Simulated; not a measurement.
Here is the system:

SrHfO₃:
```cif
data_HfO3Sr
_chemical_formula_sum 'Sr1 Hf1 O3'
_space_group_name_H-M_alt 'P 1'
_space_group_IT_number 1
_cell_length_a 4.10580
_cell_length_b 4.10580
_cell_length_c 4.10580
_cell_angle_alpha 90.000
_cell_angle_beta 90.000
_cell_angle_gamma 90.000
loop_
_space_group_symop_operation_xyz
  'x, y, z'
loop_
_atom_site_label
_atom_site_type_symbol
_atom_site_fract_x
_atom_site_fract_y
_atom_site_fract_z
_atom_site_occupancy
Sr1 Sr 0.50000 0.50000 0.50000 1
Hf1 Hf 0.00000 0.00000 0.00000 1
O1 O 0.00000 0.50000 0.00000 1
O2 O 0.50000 0.00000 0.00000 1
O3 O 0.00000 0.00000 0.50000 1
```

This is the PBEsol-relaxed structure.

Problem. All from plane-wave PAW PBEsol, unless another level is named. Estimate the Hill bulk and shear moduli.

Solution. 171 and 102 GPa.

Problem. And the elastic constants (relaxed ions, GPa)?

Solution. C11 = 365, C12 = 74.1, C44 = 80.8.

Space group Pm-3m (cubic perovskite). The workflow started from a Materials Project entry (that database holds measured and hypothetical structures alike); the Crystallography Open Database files this formula in space group No. 221, but the cells were not matched. Its standing as an ambient phase is unchecked. The PBEsol relaxation kept the symmetry of its start; its stability against distortions is not shown here. No spin polarisation was allowed. Scalar-relativistic: spin–orbit coupling is off unless named, which matters more the heavier the elements.

Potentials: the later of the program's two PAW sets.
